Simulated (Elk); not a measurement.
An Elk run on CdPd with settings drawn from a wide range, so not all are converged; totals and levels move with the basis, and no second program has checked them. Method: DFT, PBEsol, all-electron APW+lo, Dirac cores, scalar-relativistic bands in Elk 11.2.3 with local patches. Elk's input is in atomic units.

Command: `OMP_NUM_THREADS=1 elk` The run took about 210 s on 1 thread of a shared machine.

```
tasks
  0
  110
  115
  10
  21

xctype
  22

rgkmax
  6.5

gmaxvr
  12

lmaxapw
  8

lmaxo
  8

lmaxi
  4

nrmtscf
  2.5

nempty
  8

epspot
  1e-06

epsengy
  0.0001

maxscl
  100

swidth
  0.008

stype
  3

lradstp
  2

mixtype
  3

hmaxvr
  6

tforce
  .true.

sppath
  './'

avec
  5.72133481492 0.00000000000 0.00000000000
  0.00000000000 5.72133481492 0.00000000000
  0.00000000000 0.00000000000 6.86159555852

atoms
  2
  'Cd.in'
  1
  0.000000000000 0.000000000000 0.000000000000   0.000 0.000 0.000
  'Pd.in'
  1
  0.500000000000 0.500000000000 0.500000000000   0.000 0.000 0.000

ngridk
  11 11 9

wplot
  120 100 1
  -0.55 0.3

plot1d
  9 30
  0.0000000000 0.0000000000 0.0000000000
  0.0000000000 0.5000000000 0.0000000000
  0.5000000000 0.5000000000 0.0000000000
  0.0000000000 0.0000000000 0.0000000000
  0.0000000000 0.0000000000 0.5000000000
  0.0000000000 0.5000000000 0.5000000000
  0.5000000000 0.5000000000 0.5000000000
  0.0000000000 0.0000000000 0.5000000000
  0.0000000000 0.5000000000 0.0000000000
```

Muffin-tin radii in the species files: Pd 1.95, Cd 1.95 bohr.

The geometry is COD entry 1524979, unchecked; take it as a test cell.

Spin polarisation is left out, and whether a magnetic state lies lower isn't shown here.

Task: What does the run give?

Result: It converged; total energy -10637.9340 Ha, charge error 0.0074 e; sphere charges Cd1 44.92, Pd2 43.01 e; gap none; Cd1 core levels 1s 26492.3, 2s 3929.7, 2p1/2 3658.7, 2p3/2 3466.4, 3s 729.6, 3p1/2 621.0, 3p3/2 586.7, 3d3/2 394.3, 3d5/2 387.3, 4s 102.5 eV below the Fermi level; 17 SCF iterations.
